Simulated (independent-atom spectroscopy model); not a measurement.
# Electron backscattering and penetration of Li₃Fe₄SbO₈

Material: Li₃Fe₄SbO₈, density 4.922 g/cm³ (from a DFT-relaxed cell). Monte Carlo simulation with 6000 electron tracks, free-atom Dirac elastic cross sections and the Joy-Luo stopping power; no straggling, secondaries or channelling.

Beam tilt 0° from the normal.

```tsv
beam (keV)	backscatter coefficient	mean exit energy / beam energy	depth holding 99 % of tracks (nm)	median deposition depth (nm)	radius holding 90 % of exits (nm)
3	0.24	0.66	83	28	45
30	0.25	0.67	3600	1200	2100
50	0.25	0.67	8600	2800	5100
```

Run: 1.8 s of CPU time on 1 thread of Intel(R) Xeon(R) Processor @ 2.60GHz (shared host), peak memory 0.87 GiB.
